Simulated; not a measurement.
Stress against strain in Sc

```xyz
2
Lattice="3.3088 0.0000 0.0000 -1.6544 2.8655 0.0000 0.0000 0.0000 5.2680" Properties=species:S:1:pos:R:3 pbc="T T T"
Sc    0.0000    1.9103    1.3170
Sc    1.6544    0.9552    3.9510
```

Atom numbers follow the list: Sc1, Sc2.

The cell comes from COD entry 9011704, which wasn't checked; take it as a given geometry.

Method: DFT, LDA, all-electron LAPW, scalar-relativistic.

Settings: a Γ-centred 13×13×7 k mesh, Fermi–Dirac smearing of 0.03 eV, basis error target 0.5 meV/atom, no spin polarisation.

The strain is applied along the Cartesian axes of the cell as listed (γ is the engineering shear, twice εxy = εyz = εzx). Fractional coordinates are held (clamped ions).

σ is the change of stress from the unstrained cell, whose pressure is -5.29 GPa (positive in compression); in σ tension is positive, so slopes are stress–strain coefficients at that pressure. In a metal the k mesh adds noise.

Only quantities that a quadratic follows smoothly over the whole series are listed; rougher ones are left out.

| γ | σxy (GPa) | σyz (GPa) |
| --- | --- | --- |
| -0.0200 | -0.68 | -0.52 |
| -0.0100 | -0.34 | -0.26 |
| 0.0000 | 0.00 | 0.00 |
| 0.0200 | 0.67 | 0.51 |

(1) Fit the series and read off the stiffness at zero strain.

(2) One run, at γ = 0.0100, is withheld. Predict its row.

## Answers

(1) Least-squares fits y = p0 + p1 x + p2 x² to the rows give σxy (GPa): p1 = 33.8, p2 = -11; σyz (GPa): p1 = 25.8, p2 = -11.

(2) The fits give 0.34, 0.26; the run gave 0.34, 0.26.

Time and hardware: 5 timed runs behind this (inputs of 2 atoms) took 20 to 38 s of wall time each (median 35 s), on one thread of Arm Neoverse V1 or Intel Xeon 6975P-C (Granite Rapids). Launch command: `dft run input.yaml --threads 1 --pin off --max-ram 3072MiB --backend cpu --events-out ev --progress --plain --runs-dir out`. The hosts were shared, so the times are rough. The program was a development build.
